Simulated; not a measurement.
The computed numbers are results of LDA, scalar-relativistic (collinear spin) in a plane-wave PAW code at 420 eV, 10×10×8 k-mesh, Gaussian smearing of 0.05 eV; PAW files: the program's generated set soft_2.

A crystal of composition XIrSi, relaxed at this level of theory, gives this pattern between 10° and 80°.

Cu Kα1 powder pattern (kinematic, no thermal factors).
| 2θ (°) | relative intensity |
| --- | --- |
| 24.92 | 28 |
| 34.41 | 100 |
| 43.88 | 38 |
| 47.75 | 10 |
| 51.12 | 4 |
| 54.60 | 7 |
| 56.92 | 24 |
| 66.85 | 23 |
| 69.61 | 4 |
| 72.54 | 3 |
| 74.54 | 23 |

Problem. Which lattice and cell does the pattern come from?

Solution. Hexagonal, space group P-6m2 (No. 187), a = 4.123 Å, b = 4.123 Å, c = 3.807 Å, α = 90.00°, β = 90.00°, γ = 120.00°. The line positions fix the lattice at most, not the space group, and lines under 1 % of the strongest aren't listed; this is the group of the computed cell.

The calculation on XIrSi, where X is one element, gave:

```
Band gap                                     : zero (metallic)
Density of states at the Fermi level         : 1.0 states/(eV·atom)
Magnetic state                               : ferromagnetic (the only order tried)
Site spin moments                            : X 6.51 μB
Spin moment of the cell                      : 6.67 μB
f electrons (orthogonalised atomic orbitals) : X 7.24
```

Sites: X on 1a, Ir on 1f, Si on 1d.

Problem. Which element is X?
A. Pa
B. Cm
C. Th
D. Ra

Solution. B. X is Cm, so the compound is CmIrSi.

This is a trial structure made by placing the elements on a prototype's sites, so it needn't be the stable form.

Without a U the 5f levels of Cm lie too near the Fermi level, so their share of the states there, and what hangs on it, is overstated. Scalar-relativistic only: spin–orbit splittings of the heavy atoms' levels are missing. Site moments are of spin, integrated over atomic spheres. Only parallel moments were tried, so the real magnetic order may be another.

Time and hardware: the run behind this (3 atoms in its input, 3 SCF iterations) took 18 s of wall time on 4 threads (processor not recorded). The program was a development build.
